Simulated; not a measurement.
The relaxed structure here is a generated cell of Ge: the first start was made by a random draw of sites in a space group, and the end was not matched to a known phase here, so it may be hypothetical. Known forms of Ge include space group No. 227.

A relaxed structure of Ge. All values below come from PBEsol (plane waves to 420 eV, PAW, scalar-relativistic).

```cif
data_Ge4
_chemical_formula_sum 'Ge4'
_space_group_name_H-M_alt 'P 1'
_space_group_IT_number 1
_cell_length_a 3.80883
_cell_length_b 3.80883
_cell_length_c 6.22319
_cell_angle_alpha 90.000
_cell_angle_beta 90.000
_cell_angle_gamma 120.000
loop_
_space_group_symop_operation_xyz
  'x, y, z'
loop_
_atom_site_label
_atom_site_type_symbol
_atom_site_fract_x
_atom_site_fract_y
_atom_site_fract_z
_atom_site_occupancy
Ge1 Ge 0.00000 0.00000 0.00000 1
Ge2 Ge 0.00000 0.00000 0.50000 1
Ge3 Ge 0.33333 0.66667 0.75000 1
Ge4 Ge 0.66667 0.33333 0.25000 1
```

### Question
Determine the symmetry and give the standard cell with its independent sites.

### Answer
Space group P6₃/mmc (No. 194); a = 3.809 Å, b = 3.809 Å, c = 6.223 Å, α = 90.00°, β = 90.00°, γ = 120.00°

```json
[
 {"atom": "Ge", "site": "2a", "symmetry": "-3m.", "x": "0.0000", "y": "0.0000", "z": "0.0000"},
 {"atom": "Ge", "site": "2d", "symmetry": "-6m2", "x": "0.6667", "y": "0.3333", "z": "0.2500"}
]
```

### Question
Give the shortest distances between elements (the closest pairs, up to four, under 3.6 Å).

### Answer
Ge–Ge 2.69 Å.

```yaml
volume_per_atom: 19.55 Å³
band_gap: zero (metallic)
Density of states at the Fermi level: about 0.43 states/eV/atom (0.05 eV Fermi–Dirac broadening, 14×14×8 k-mesh)
```

No spin polarisation in the result.

The run could not lose the symmetry of its start, so the end can be a saddle point.
